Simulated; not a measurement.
TlBr (NiAs type, P6_3/mmc) at seven volumes, DFT-PBE with PAW potentials, shape and atoms relaxed at each. One row is withheld.

| V (Å³/atom) | P (GPa) | gap on the k-mesh (eV) |
|---|---|---|
| 35.306 | 1.81 | 1.71 |
| 36.470 | ? | ? |
| 37.634 | 0.51 | 1.85 |
| 38.798 | 0.00 | 1.92 |
| 39.962 | -0.43 | 2.00 |
| 41.126 | -0.80 | 2.07 |
| 42.290 | -1.11 | 2.13 |

**Question.** Fit the shown pressures and predict the withheld one.

**Answer.** P = (3/2)B₀(x^(7/2) − x^(5/2))[1 + (3/4)(B′ − 4)(x − 1)] with x = (V₀/V)^(2/3). Least squares on the six rows gives V₀ = 38.801 Å³/atom, B₀ = 15.6 GPa, B′ = 4.39. At V = 36.470, x = 1.0422 and P = 1.11 GPa. The run itself gave 1.11 GPa.

**Question.** Do the same for the gap.

**Answer.** A parabola in y = ln(V/V₀) gives E_g = 1.92 + (2.4)y + (1)y² eV; at y = -0.0620 that is 1.78 eV. The run gave 1.77 eV.

A made-up cell: these elements were put on the sites of a structure type; neither database checked (COD, Materials Project) lists it. COD files the formula under space group No. 221, so this cell is another polymorph or a model. Whether it is the stable phase at ambient conditions was not checked. The cell was relaxed with PBE under the symmetry of its start; whether a distortion lowers the energy is not shown. An ionic network of polarisable ions, computed without a dispersion correction, which would change the cell somewhat. Scalar-relativistic: spin–orbit coupling is off unless named, which matters more the heavier the elements.

Potentials: the later of the program's two PAW sets.
